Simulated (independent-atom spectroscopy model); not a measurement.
Data sheet for Gd₃Sn₇ from an independent-atom model

Density 8.348 g/cm³ (from a cell in the Crystallography Open Database); formula mass 1300 g/mol; mass fractions Gd 36.2 %, Sn 63.8 %.

**Electron mean free paths.** Calculated: TPP-2M for λ, Dirac partial waves of free atoms for elastic scattering, and the effective attenuation length L = λ(1 − 0.738 ω), ω being the single-scattering albedo. The TPP-2M gap parameter is set to 0, which shortens the paths if the solid is an insulator. Both formulas are extrapolated above 2 keV.

TPP-2M valence count per formula unit: 55; free-electron plasmon energy 17.1 eV.

```
energy (eV)  inelastic λ (nm)  elastic (nm)  transport (nm)  albedo  attenuation length (nm)
        112             0.547         0.357            1.12   0.327                    0.415
        200             0.701         0.430            1.48   0.322                    0.535
        300             0.884         0.504            1.68   0.345                    0.659
       1200              2.33         0.982            5.36   0.303                     1.81
       1270              2.44          1.01            5.72   0.299                     1.90
       2000              3.47          1.28            9.85   0.261                     2.80
       8000              10.8          2.82            67.7   0.137                     9.69
      10000              13.0          3.23            93.9   0.122                     11.8
```

**Photon attenuation.** Calculated by the mixture rule from the Elam, Ravel and Sieber tables (narrow beam).

```
hν (keV)  μ/ρ (cm²/g)  half-value layer (mm)  photo (%)  coherent (%)  incoherent (%)
    2.97        880.6               0.000943       99.2           0.8             0.0
   8.048        302.2                0.00275       98.8           1.2             0.0
     9.6        206.3                0.00402       98.5           1.5             0.0
      10        185.8                0.00447       98.4           1.6             0.0
      15        63.56                 0.0131       96.8           3.1             0.1
   140.5       0.9230                  0.900       81.9           6.8            11.3
     150       0.7870                   1.06       79.8           7.1            13.1
     265       0.2360                   3.52       53.9           8.3            37.8
     511      0.09896                   8.39       22.8           5.6            71.6
   661.7      0.07913                   10.5       15.4           4.2            80.4
```

**X-ray optical constants.** Calculated from Henke scattering factors for independent atoms, n = 1 − δ + iβ; rough below about 100 eV and near edges. The attenuation length counts photoabsorption alone, and no critical angle is given where β exceeds 0.3 δ.

| hν (eV) | δ | β | attenuation length (μm) | critical angle (°) |
| --- | --- | --- | --- | --- |
| 91.84 | 5.281e-02 | 5.942e-02 | 0.0181 | – |
| 524.9 | 1.036e-03 | 1.711e-03 | 0.110 | – |
| 676.8 | 1.445e-03 | 1.224e-03 | 0.119 | – |
| 1130 | 7.148e-04 | 3.397e-04 | 0.257 | – |
| 1253.6 | 6.237e-04 | 4.066e-04 | 0.194 | – |
| 2360 | 2.313e-04 | 5.612e-05 | 0.745 | 1.23 |
| 5370 | 4.694e-05 | 8.611e-06 | 2.13 | 0.555 |
| 6930.3 | 2.826e-05 | 3.469e-06 | 4.10 | 0.431 |
| 12500 | 9.203e-06 | 6.897e-07 | 11.4 | 0.246 |

The total electron density is 2.09 per Å³.

**Photoelectron survey.** Simulated without chemical shifts from Dirac-Slater cross sections, dipole angular factors and TPP-2M paths; analyser transmission is flat. The TPP-2M gap parameter is set to 0, which shortens the paths if the solid is an insulator. Listed are full shells bound by more than 14 eV, with kinetic energy above 150 eV and area above 1 % of the strongest (a doublet is listed only if both partners pass the cuts on binding and kinetic energy, and then whole if its stronger partner passes 1 %); Auger lines and the 2s levels of N, O and F are left out, and shallow levels are bands in real solids.

Conditions: photon energy 1253.6 eV, 54.7° between source and analyser.

```csv
binding energy (eV),assignment,relative intensity
20.0,Gd 5p,2.9
23.9,Sn 4d5/2,14.9
24.9,Sn 4d3/2,10.4
83.6,Sn 4p,21.2
137.1,Sn 4s,6.0
142.6,Gd 4d,35.5
271.0,Gd 4p3/2,11.1
286.0,Gd 4p1/2,4.8
378.6,Gd 4s,4.0
484.9,Sn 3d5/2,100.0
493.2,Sn 3d3/2,68.3
714.6,Sn 3p3/2,41.7
756.5,Sn 3p1/2,18.8
884.7,Sn 3s,11.1
```
